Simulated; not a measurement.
A: La(BC)₂ (space group P4/mbm), a = b = 5.379 Å, c = 3.915 Å, α = β = γ = 90.00°
B: LiHfSe$_{2}$ (space group P-3m1), a = b = 3.656 Å, c = 6.588 Å, α = β = 90.00°, γ = 120.00°
C: SiC (wurtzite), a = 3.0759 Å, b = 3.0759 Å, c = 5.0477 Å, α = 90.00°, β = 90.00°, γ = 120.00°
D: LiGaIr (space group P6_3/mmc), a = b = 4.028 Å, c = 5.400 Å, α = β = 90.00°, γ = 120.00°

Scan: energy against volume (even scaling of the relaxed cell, symmetry kept). All come from one method, each on a k mesh of its own. All were relaxed with their symmetry unable to fall. La(BC)2 is run without spin polarisation. LiGaIr is run without spin polarisation. LiHfSe2 is run without spin polarisation. Spin-orbit coupling is left out. This structure of LiGaIr comes from the Materials Project and wasn't matched to a measured cell, so whether it has been observed is unchecked. This structure of LiHfSe2 comes from the Materials Project and wasn't matched to a measured cell, so whether it has been observed is unchecked.

Q: Put the candidates in order of bulk modulus at fixed cell shape (fitted), highest first, for PBEsol (plane waves to 420 eV, PAW, scalar-relativistic).

A: C (222 GPa), A (187 GPa), D (159 GPa), B (59.4 GPa)

(Under strain, the slope of the energy per volume gives the stress and its curvature an elastic modulus.)
